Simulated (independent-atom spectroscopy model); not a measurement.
## Neutron scattering length density of Nd₂H₅

Material: Nd₂H₅, density 6.026 g/cm³ (from a DFT-relaxed cell). Calculated from tabulated bound coherent scattering lengths (real part) and cross sections, with absorption scaled as 1/v; nuclear scattering only.

Input settings:

```yaml
task: "neutron"
elements: ["Nd", "H"]
counts: [2, 5]
density: 6.026   # g/cm^3
wavelength: 2.5   # A
hydrogen: "natural"
```

Wavelength 2.5 Å, hydrogen as the natural mixture.

```
Scattering length density                                : -0.411 × 10⁻⁶ Å⁻²
Critical q                                               : none (negative SLD)
Absorption coefficient                                   : 1.76 cm⁻¹
Incoherent coefficient                                   : 5.19 cm⁻¹
N × coherent cross section (no crystal structure)        : 0.292 cm⁻¹
1/e length, absorption and incoherent                    : 1.44 mm
X-ray scattering length density at Cu Kα (rₑNΣf₁, Henke) : 41.3 × 10⁻⁶ Å⁻²
```
